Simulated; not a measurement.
ZnSnP2:
```yaml
crystal:
  lattice:
    - [-2.78574, 2.78574, 5.59180]
    - [2.78574, -2.78574, 5.59180]
    - [2.78574, 2.78574, -5.59180]
  atoms:
    - { symbol: Zn, position: [0.75000, 0.25000, 0.50000] }
    - { symbol: Zn, position: [0.00000, 0.00000, 0.00000] }
    - { symbol: Sn, position: [0.25000, 0.75000, 0.50000] }
    - { symbol: Sn, position: [0.50000, 0.50000, 0.00000] }
    - { symbol: P, position: [0.09900, 0.12500, 0.47400] }
    - { symbol: P, position: [0.65100, 0.62500, 0.52600] }
    - { symbol: P, position: [0.37500, 0.90100, 0.02600] }
    - { symbol: P, position: [0.87500, 0.34900, 0.97400] }
```

Relaxed with LDA. Special points in fractions of this cell's reciprocal vectors: Γ (0.000, 0.000, 0.000); X (0.000, 0.000, 0.500); P (0.250, 0.250, 0.250); N (0.000, 0.500, 0.000); M (0.500, 0.500, -0.500); S (0.312, 0.688, -0.312); S0 (-0.312, 0.312, 0.312); R (-0.124, 0.124, 0.500); G (0.500, 0.500, -0.124).

Problem. List the band energies nearest the valence-band maximum at these points for plane-wave PAW LDA.

Solution. In eV from the valence-band maximum; about four levels below and three above (degenerate sets whole), none deeper than 8.9 eV; points with the same levels are listed once.

```
k                        below                above
-  ---------------------------  -------------------
Γ  -2.72 -2.72 -0.02 0.00 0.00       0.81 1.15 1.40
X      -1.17 -1.17 -0.89 -0.89  1.00 1.00 2.75 2.75
P      -1.18 -1.18 -1.15 -1.15  1.57 1.57 2.64 2.64
N      -2.38 -2.08 -1.59 -1.09       2.47 2.56 2.63
M      -1.82 -1.82 -1.52 -1.52  1.15 1.15 1.18 1.18
S      -2.33 -2.05 -1.20 -1.04       1.39 2.23 2.54
R      -1.30 -1.30 -1.18 -1.18  1.37 1.37 3.35 3.35
```

Space group I-42d (chalcopyrite). Symmetry was held in the LDA relaxation. Spin–orbit coupling is left out wherever it is not named.

Potentials: the later of the program's two PAW sets.
